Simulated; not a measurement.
B4C in space group Cm (No. 8; Pearson symbol mS30) at seven volumes, DFT-PBEsol with PAW potentials, shape and atoms relaxed at each. One row is withheld.

| V (Å³/atom) | P (GPa) | gap on the k-mesh (eV) |
|---|---|---|
| 6.523 | 26.93 | 2.75 |
| 6.738 | 16.74 | 2.78 |
| 6.953 | 7.81 | 2.80 |
| 7.168 | 0.00 | 2.82 |
| 7.383 | ? | ? |
| 7.598 | -12.82 | 2.87 |
| 7.813 | -18.05 | 2.88 |

Fit the shown pressures and predict the withheld one.

P = (3/2)B₀(x^(7/2) − x^(5/2))[1 + (3/4)(B′ − 4)(x − 1)] with x = (V₀/V)^(2/3). Least squares on the six rows gives V₀ = 7.168 Å³/atom, B₀ = 243 GPa, B′ = 3.43. At V = 7.383, x = 0.9805 and P = -6.83 GPa. The run itself gave -6.84 GPa.

Do the same for the gap.

A parabola in y = ln(V/V₀) gives E_g = 2.82 + (0.7)y + (0)y² eV; at y = 0.0296 that is 2.84 eV. The run gave 2.85 eV.

The workflow started from a Materials Project entry (that database holds measured and hypothetical structures alike); the Crystallography Open Database copy checked does not list it. Its standing as an ambient phase is unchecked. The cell was relaxed with PBEsol under the symmetry of its start; phonons on a q-mesh show no instability.

Potentials: the earlier of the program's two PAW sets. The files were generated under PBE; for other functionals the program regenerates the frozen cores, and for LDA and PBEsol the local potential too.
